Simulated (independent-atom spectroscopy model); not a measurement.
Calculated for a thin film: kinematic factor at the mean atomic weight, Rutherford cross section in the laboratory frame with L'Ecuyer screening, area = atoms × cross section. Energy loss, isotope splitting and nuclear resonances are left out, resolution is ideal, and atoms about as light as the ion give no peak. Conditions: 2.3 MeV ⁴He ions, scattering angle 170°.

**Question.** Which composition gives this spectrum?

```
energy (keV)  relative intensity
        1848                27.9
        1885               100.0
        2041                82.2
```

In this model the signal per atom, relative to the largest, is 0.339 for the peak at 1848, 0.405 for the peak at 1885, 1.00 for the peak at 2041.

A. Cs₂GeBr
B. Cs₂GeBr₄
C. CsGeBr₃
D. Cs₂Ge₂Br

**Answer.** C. Assignments: 1848 Ge, 1885 Br, 2041 Cs. Intensity over signal per atom gives Ge 27.9/0.339 ≈ 82, Br 100.0/0.405 ≈ 250, Cs 82.2/1.00 ≈ 82, in the ratio 1 : 3 : 1.
